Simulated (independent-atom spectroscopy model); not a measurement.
## X-ray reflectivity of In / MgO

Calculated: specular X-ray reflectivity by Parratt recursion with Névot-Croce roughness and Henke factors; no beam divergence or background; θ is the grazing angle of incidence, not 2θ. Photon energy 6930.3 eV; layers from the top.

```csv
layer,density (g/cm³),thickness (nm),roughness of its top (nm)
In,6.46,41.9,0.68
MgO,3.58,substrate,0.61
```

(θ (°), log₁₀ R): (0.080, -0.02), (0.110, -0.03), (0.140, -0.04), (0.170, -0.05), (0.200, -0.07), (0.230, -0.08), (0.260, -0.10), (0.290, -0.12), (0.320, -0.16), (0.350, -0.21), (0.380, -0.32), (0.410, -0.59), (0.440, -0.84), (0.470, -1.14), (0.500, -1.21), (0.530, -1.51), (0.560, -1.61), (0.590, -1.63), (0.620, -1.95), (0.650, -2.02), (0.680, -1.95), (0.710, -2.21), (0.740, -2.43), (0.770, -2.27), (0.800, -2.37), (0.830, -2.74), (0.860, -2.67), (0.890, -2.56), (0.920, -2.80), (0.950, -3.10), (0.980, -2.89), (1.010, -2.87), (1.040, -3.20), (1.070, -3.37), (1.100, -3.12), (1.130, -3.17), (1.160, -3.56), (1.190, -3.59), (1.220, -3.35), (1.250, -3.47), (1.280, -3.89), (1.310, -3.81), (1.340, -3.59), (1.370, -3.75), (1.400, -4.20), (1.430, -4.03), (1.460, -3.83), (1.490, -4.02), (1.520, -4.48), (1.550, -4.25), (1.580, -4.07), (1.610, -4.29), (1.640, -4.76), (1.670, -4.48), (1.700, -4.31), (1.730, -4.55), (1.760, -5.04), (1.790, -4.71), (1.820, -4.55), (1.850, -4.80)

The reflectivity stays below one half from 0.38° on. Away from its ends the grid shows 11 minima deeper than 0.02 in log₁₀ R, and log₁₀ R is -4.8 at 1.85°.
